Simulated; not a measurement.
LiF:
```
LiF
1.0
    0.00000     2.00329     2.00329
    2.00329     0.00000     2.00329
    2.00329     2.00329     0.00000
Li F
1 1
Direct
  0.00000   0.00000   0.00000
  0.50000   0.50000   0.50000
```

x, y and z are the axes in which the lattice vectors are written.

Problem. Give the high-frequency dielectric tensor and the Born effective charge tensors of the independent atoms from DFPT, PBEsol in a plane-wave PAW code.

Solution. 
ε∞:
```
2.09  0.00  0.00
0.00  2.09  0.00
0.00  0.00  2.09
```
Z* of atom 1 (Li), rows: field, columns: displacement, in e:
```
1.05  0.00  0.00
0.00  1.05  0.00
0.00  0.00  1.05
```
Z* of atom 2 (F), rows: field, columns: displacement, in e:
```
-1.05   0.00   0.00
 0.00  -1.05   0.00
 0.00   0.00  -1.05
```

Space group Fm-3m (rock salt). Symmetry was held in the PBEsol relaxation.

Potentials: the earlier of the program's two PAW sets. The files were generated under PBE; for other functionals the program regenerates the frozen cores, and for LDA and PBEsol the local potential too.
